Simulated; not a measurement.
An input:

Input:
```yaml
crystal:
  lattice:
    - [-2.0869406261, 2.0869406261, 4.8858751912]
    - [2.0869406261, -2.0869406261, 4.8858751912]
    - [2.0869406261, 2.0869406261, -4.8858751912]
  atoms:
    - { symbol: Sr, position: [0.5989696861, 0.5989696861, 0.0] }
    - { symbol: Si, position: [0.0021106148, 0.0021106148, 0.0] }
    - { symbol: Si, position: [0.3499848987, 0.8499848987, 0.5] }
    - { symbol: Si, position: [0.8499848987, 0.3499848987, 0.5] }
    - { symbol: Ni, position: [0.2446399017, 0.2446399017, 0.0] }
kpoints:
  mp_grid: { grid: [14, 14, 14] }
  band_path:
    path:
      - [[0.0, 0.0, 0.0], [0.0, 0.0, 0.5], [0.25, 0.25, 0.25], [0.0, 0.5, 0.0], [0.0, 0.0, 0.0], [0.5, 0.5, -0.5], [0.2956116159, 0.7043883841, -0.2956116159]]  # Γ-X-P-N-Γ-M-S
      - [[-0.2956116159, 0.2956116159, 0.2956116159], [0.0, 0.0, 0.0]]  # S_0-Γ
      - [[0.0, 0.0, 0.5], [-0.0912232317, 0.0912232317, 0.5]]  # X-R
      - [[0.5, 0.5, -0.0912232317], [0.5, 0.5, -0.5]]  # G-M
    npoints: 12
hamiltonian:
  xc: r2scan
  pseudopotentials: { kind: paw }
scf:
  n_extra_bands: 10
  convergence: { dr2_threshold: 0.0000000001 }
  occupations: { method: gaussian, width: 0.05 }
checkpoint: { write: metal.run }
output:
  forces: true
  stress: true
  eigenvalues: true
  cutoff_correction: 700 eV
  dos:
    e_range: [-15.0, 12.0]
    de: 0.05
    nscf_kmesh: { grid: [21, 21, 21] }
    projected: { site_lists: { cell: [Ni, Si, Sr] } }
```

How many symmetry operations and irreducible k-points will the run report?

8 operations, 244 of 2744 k-points.

With a cutoff of 500 eV, how many plane waves at Γ?

2153.

It took around 6 core-minutes (rough) on shared server cores.

Space group I4mm. The workflow started from a Materials Project entry (that database holds measured and hypothetical structures alike); the Crystallography Open Database copy checked does not list it. Whether it is the stable phase at ambient conditions was not checked. The cell was relaxed with r²SCAN under the symmetry of its start; whether a distortion lowers the energy is not shown. No spin polarisation was allowed.

Potentials: the later of the program's two PAW sets.

The program is a plane-wave DFT code.
